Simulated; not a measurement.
**Ga₃BAs₂ and its competing phases**

These are results of DFT PBE, scalar-relativistic, plane waves, PAW, not measurements. Settings: cutoff 420 eV, Γ-centred meshes spaced at most about 0.3 Å⁻¹, and about 0.25 Å⁻¹ or finer for metals (2π included), Gaussian smearing. No spin polarisation.

Energies over the elements count from the elements' standard structures at the same level, with no fitted energy shifts.

These are static total energies at zero pressure. The reference form of As is held partly by dispersion forces, which this level lacks.

The competitors are the elements and 4 reference phases of this chemical system (from databases or known types: B6As, BAs, Ga3As, GaAs), relaxed at the same level; other known phases may be missing.

The candidate was reached from: random cell.

Space group Immm (No. 71). a = 3.868 Å, b = 7.259 Å, c = 7.725 Å, α = 90.00°, β = 90.00°, γ = 90.00°
| atom | site | symmetry | x | y | z |
| --- | --- | --- | --- | --- | --- |
| Ga | 4j | mm2 | 0.5000 | 0.0000 | 0.7690 |
| Ga | 2a | mmm | 0.0000 | 0.0000 | 0.0000 |
| B | 2d | mmm | 0.5000 | 0.0000 | 0.5000 |
| As | 4h | m2m | 0.0000 | 0.2238 | 0.5000 |

**Question.** Where does it stand against these competitors?

**Answer.** Not stable. Its formation energy is 0.372 eV/atom. The lowest competing mixture at this composition is this:

```
phase      space group             source  share of atoms  ΔE_f (eV/atom)
   Ga                -            element          0.1944         -0.0013
 B6As   R-3m (No. 166)  Materials Project          0.1944          -0.174
 GaAs  F-43m (No. 216)                COD          0.6111          -0.352
```

The lowest database cell of Ga (-0.0013) lies slightly below the reference, hence the non-zero entry.

The mixture lies at -0.249 eV/atom, and the candidate lies 0.62 eV/atom above it. The candidate matches no cell in the subsets of the Crystallography Open Database and the Materials Project at hand. The margin is far too high for a likely synthesis.
